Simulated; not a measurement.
A generated cell, not matched to a known phase here, of CuCl₂: Fm-3m (No. 225), cF12, fluorite type; a = 6.036 Å, b = 6.036 Å, c = 6.036 Å, α = 90.00°, β = 90.00°, γ = 90.00°; Cu 4a (0.000, 0.000, 0.000); Cl 8c (0.250, 0.250, 0.250). Method: PBEsol (plane waves to 420 eV, PAW, scalar-relativistic). Element references, the lowest calculated here: Cu (Fm-3m), Cl (Cmce); gases are represented by their molecular solids.

Total energies (eV/atom, σ → 0; comparable only within this code, potentials and settings):

```tsv
phase	E (eV/atom)
CuCl2 (Fm-3m)	-2903.501
Cu (Fm-3m)	-6588.774
Cl (Cmce)	-1060.812
CuCl (F-43m)	-3825.158
```

What is the formation energy of this Fm-3m form of CuCl2 from the elements?

E_f = -2903.501 − [1 × (-6588.774) + 2 × (-1060.812)] / 3 = -0.03 eV/atom (-0.1 eV per formula unit).

How does this cell stand against the other phases calculated?

It lies 0.21 eV/atom above their hull: CuCl2 → CuCl + Cl (CuCl F-43m, Cl Cmce) releases that much. A lower structure of this composition may exist.

Hull of the energies calculated here, no anion corrections, zero temperature, no zero-point energy; an uncalculated phase could lie lower. Values are rounded to 0.01 eV/atom. Not shown to be the ambient phase of their composition (a lower form may be missing, and a cell relaxed within its start's symmetry can be a saddle point): CuCl2 (Fm-3m). The compounds carry no spin polarisation. A magnetic state may lie lower. The d or f electrons are treated with no Hubbard U. A magnetic insulating state can be missed without it.
